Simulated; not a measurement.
Given:

GaIr₃N:
```
CELL_PARAMETERS angstrom
      4.04628     0.00000     0.00000
      0.00000     4.04628     0.00000
      0.00000     0.00000     4.04628
ATOMIC_POSITIONS crystal
  Ga 0.00000 0.00000 0.00000
  Ir 0.00000 0.50000 0.50000
  Ir 0.50000 0.00000 0.50000
  Ir 0.50000 0.50000 0.00000
  N  0.50000 0.50000 0.50000
```

This is the PBEsol-relaxed structure.

### Question
All from PBEsol (plane waves, PAW), unless another level is named. Give the Debye temperature from the elastic constants.

### Answer
215 K.

### Question
And the elastic constants (relaxed ions, GPa)?

### Answer
C11 = 375, C12 = 221, C44 = 22.0.

### Question
What about the highest zone-centre frequency?

### Answer
8.90 THz.

Space group Pm-3m (anti-perovskite). The start of the workflow was typed in or built on a structure type; neither database checked (COD, Materials Project) lists it. Whether it is the stable phase at ambient conditions was not checked. The PBEsol relaxation kept the symmetry of its start. At this level the phase is dynamically unstable (imaginary phonons). The workflow began spin-polarised and lost its moments. The volume moved by 17 % from the start of the relaxation. Its formation energy is positive at this level, so the cell may be metastable or incomplete. As this level gives no gap, shear constants depend on the k-mesh and smearing (Fermi–Dirac, 0.1 eV here). As this level gives no gap, phonon frequencies hold no LO–TO term and depend on the k-mesh and smearing (Fermi–Dirac, 0.1 eV here). Spin–orbit coupling is left out wherever it is not named.

Potentials: the earlier of the program's two PAW sets. The files were generated under PBE; for other functionals the program regenerates the frozen cores, and for LDA and PBEsol the local potential too.
